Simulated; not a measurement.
NbAs (NbAs type, space group I4_1md)

```
CELL_PARAMETERS angstrom
     -1.73679     1.73679     5.87436
      1.73679    -1.73679     5.87436
      1.73679     1.73679    -5.87436
ATOMIC_POSITIONS crystal
  Nb 0.99889 0.99889 0.00000
  Nb 0.74889 0.24889 0.50000
  As 0.41711 0.41711 0.00000
  As 0.16711 0.66711 0.50000
```

The relaxed cell is deformed in two ways at once: its volume V is scaled, and at that volume it is stretched along z (the c axis of the conventional cell) so that c/a changes. Fractional atomic positions are held.

All values below come from PBE (plane waves to 420 eV, PAW, scalar-relativistic). k mesh 19×19×19 (Γ-centred), Fermi-Dirac smearing 0.05 eV. The energy includes the smearing's −TS. As the atoms are clamped, bonds stretch with the cell, which overstates energies and stresses. With partly filled bands, the response to shear is sensitive to the k mesh, so small differences along c/a are uncertain. At this level the bands of NbAs touch or barely overlap. NbAs is run without spin polarisation. NbAs was relaxed with its symmetry unable to fall. Relaxed NbAs has the space group of a phase filed in the COD or a table of measured cells, and wasn't matched to it further. The zero of ΔE is the relaxed starting cell.

What ΔE (meV/atom) does the calculation give at all points of the grid V/V₀ = 0.920, 0.960, 1.000, 1.040, 1.080 by (c/a)/(c/a)₀ = 0.960, 0.980, 1.000, 1.020, 1.040?

ΔE (meV/atom), with V/V₀ across and (c/a)/(c/a)₀ down:

```csv
(c/a)/(c/a)₀ \ V/V₀,0.920,0.960,1.000,1.040,1.080
0.960,72,23,10,26,64
0.980,67,17,2,17,55
1.000,67,16,0,13,50
1.020,73,20,2,14,50
1.040,84,29,9,19,53
```

(A scan under strain: stresses follow from slopes of the energy per volume, elastic moduli from its curvatures.)
